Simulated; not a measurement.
V (bcc (W type)), relaxed and computed with several functionals (plane waves, PAW).

| functional | a (Å) | B₀ by P(V) fit (GPa) |
|---|---|---|
| LDA | 2.926 | 210 |
| PBE | 2.997 | 182 |
| r²SCAN | 2.984 | 192 |
| PBEsol | ? | ? |

Q: What belongs in the gaps?

A: 
- PBEsol, a (Å): 2.958
- PBEsol, B₀ by P(V) fit (GPa): 197

All cells were relaxed under the symmetry of their starts (and spin orders); stability against distortions was not tested throughout. Rows with no word on spin ran without spin polarisation.

Potentials: the earlier of the program's two PAW sets. The files were generated under PBE; for other functionals the program regenerates the frozen cores, and for LDA and PBEsol the local potential too.

The program is a plane-wave DFT code.
